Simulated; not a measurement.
GaN:
```
GaN
1.0
    5.47020     0.00000     0.00000
    0.00000     5.47020     0.00000
    0.00000     0.00000     3.18311
Ga N
4 4
Direct
  0.32061   0.67939   0.00000
  0.67939   0.32061   0.00000
  0.82061   0.82061   0.50000
  0.17939   0.17939   0.50000
  0.31751   0.31751   0.00000
  0.68249   0.68249   0.00000
  0.18249   0.81751   0.50000
  0.81751   0.18249   0.50000
```

Tensor components refer to the Cartesian frame of this cell.

**Question.** Give the high-frequency dielectric tensor and the Born effective charge tensors of the independent atoms from DFPT, plane-wave PAW PBEsol.

**Answer.** 
ε∞:
```
5.73  0.00  0.00
0.00  5.73  0.00
0.00  0.00  5.70
```
Z* of atom 1 (Ga), rows: field, columns: displacement, in e:
```
 2.65  -0.29   0.00
-0.29   2.65   0.00
 0.00   0.00   2.59
```
Z* of atom 5 (N), rows: field, columns: displacement, in e:
```
-2.65  -0.35   0.00
-0.35  -2.65   0.00
 0.00   0.00  -2.59
```

Space group P4_2/mnm. The start of the workflow was typed in or built on a structure type; neither database checked (COD, Materials Project) lists it. It is not the phase usual at ambient conditions (space group No. 186, 216). The cell was relaxed with PBEsol under the symmetry of its start; phonons on a q-mesh show no instability. Spin–orbit coupling is left out wherever it is not named.

Potentials: the later of the program's two PAW sets.
